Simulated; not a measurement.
With plane-wave PAW PBE, AlRh$_{3}$N in the anti-perovskite structure (Pm-3m) relaxes to a = 4.035 Å. Al has 12 nearest neighbours from 2.85 Å (cuboctahedral); N has 6 nearest neighbours from 2.02 Å (octahedral). Against the elements it lies at -0.12 eV/atom, with no fitted shifts.

Electronic character: metallic (no gap). The magnetic state found is non-magnetic (starting moments vanished).

An equation-of-state fit gives a bulk modulus of 220 GPa.

The start of the workflow was typed in or built on a structure type; neither database checked (COD, Materials Project) lists it. Whether it is the stable phase at ambient conditions was not checked. The PBE relaxation kept the symmetry of its start; its stability against distortions is not shown here. The workflow began spin-polarised and lost its moments. The volume moved by 20 % from the start of the relaxation. The references are the lowest solids computed at this level, not always the standard phases (solids in place of the gases). Spin–orbit coupling is left out wherever it is not named.

Potentials: the earlier of the program's two PAW sets.
